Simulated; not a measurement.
Formation energies at 0 K from DFT-PBEsol with PAW potentials, against the elements in the same set-up, with no fitted corrections:

| phase | ΔH_f (eV/atom) |
|---|---|
| Si2Ni, fluorite or antifluorite type | -0.452 |
| SiNi, Pnma (Si on 4c, Ni on 4c) | -0.592 |
| SiNi3, Cu3Au type | -0.529 |
| SiNi2, Pnma (Si on 4c, Ni on 4c, Ni on 4c) | -0.625 |

### Question
Is SiNi2, Pnma (Si on 4c, Ni on 4c, Ni on 4c) stable against these phases and the elements?

### Answer
The lowest competing mixture is 0.67 SiNi3 + 0.33 SiNi (fractions of atoms) at -0.550 eV/atom, so it lies 75 meV/atom below it and is stable within this set. The full set behind this holds at least three quarters of the ordered compounds of these elements in the selection from the Crystallography Open Database that was checked; others could change the result.

Began spin-polarised and lost the moments: Si2Ni, fluorite or antifluorite type. All cells were relaxed under the symmetry of their starts (and spin orders); stability against distortions was not tested throughout. Rows with no word on spin ran without spin polarisation.

Potentials: the later of the program's two PAW sets.

Formation energies count from the lowest solids of the elements computed at the same level, not from gases.
